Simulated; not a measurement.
YPd₂Si₂ (space group I4/mmm)

```yaml
crystal:
  lattice:
    - [-2.04803, 2.04803, 4.95527]
    - [2.04803, -2.04803, 4.95527]
    - [2.04803, 2.04803, -4.95527]
  atoms:
    - { symbol: Y, position: [0.00000, 0.00000, 0.00000] }
    - { symbol: Si, position: [0.61688, 0.61688, 0.00000] }
    - { symbol: Si, position: [0.38312, 0.38312, 0.00000] }
    - { symbol: Pd, position: [0.75000, 0.25000, 0.50000] }
    - { symbol: Pd, position: [0.25000, 0.75000, 0.50000] }
```

In each cell atom 3 (Si, nearest neighbour Si at 2.317 Å; its periodic images, 4.1 Å or more away, move with it) moves by s·(0.707, 0.707, 0.000) (along Cartesian [110]), the rest being held.

Computed with PBEsol (plane waves to 420 eV, PAW, scalar-relativistic). k mesh 13×13×13 (Γ-centred), Fermi-Dirac smearing 0.05 eV. Compression counts positive. With partly filled bands, energies and forces of such displacements shift with the k mesh and the smearing. F⊥ is the part of the force across the line. YPd2Si2 is run without spin polarisation. YPd2Si2 was relaxed with its symmetry unable to fall.

```csv
s (Å),|F⊥| (eV/Å),P (GPa)
-0.230,(withheld),1.2
-0.184,0.244,0.8
-0.138,0.135,0.5
-0.092,(withheld),0.2
-0.046,0.010,0.1
0.000,0.006,0.0
0.046,0.010,0.1
0.092,(withheld),0.2
0.138,0.135,0.5
0.184,0.244,0.8
0.230,(withheld),1.2
```

Fill in the missing entries.


- -0.230, |F⊥| (eV/Å): 0.380
- -0.092, |F⊥| (eV/Å): 0.057
- 0.092, |F⊥| (eV/Å): 0.057
- 0.230, |F⊥| (eV/Å): 0.380

(For displaced atoms, the force is minus the slope of the energy, and its curvature is a force constant, which sets phonon frequencies.)
